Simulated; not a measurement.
With DFT-r²SCAN with PAW potentials, CoMo in the rock salt structure (Fm-3m) relaxes to a = 4.820 Å. Co has 6 nearest neighbours from 2.41 Å (octahedral). Its formation energy from the elements is 0.95 eV/atom, with no fitted shifts.

Electronic character: metallic (no gap). The magnetic state found is ferromagnetic. The net moment is 0.17 μB per atom.

The bulk modulus is 225 GPa. The relaxed-ion elastic constants in GPa are C11 = 311, C12 = 185, C44 = -19.4. Bader charges are Co -0.66, Mo +0.66 e.

The start of the workflow was typed in or built on a structure type; neither database checked (COD, Materials Project) lists it. Its standing as an ambient phase is unchecked. The r²SCAN relaxation kept the symmetry of its start. At this level the phase is mechanically unstable. Spin order of the final state: ferromagnetic, the only order run, not a proven ground state. Its formation energy is positive at this level, so the cell may be metastable or incomplete. Other orbital occupations within this spin state were not tried. For itinerant 3d metals, meta-GGAs of the SCAN family and hybrids are commonly reported to give too large moments. As this level gives no gap, shear constants depend on the k-mesh and smearing (Fermi–Dirac, 0.1 eV here). The references are the lowest solids computed at this level, not always the standard phases. Spin–orbit coupling is left out wherever it is not named.

Potentials: the earlier of the program's two PAW sets.
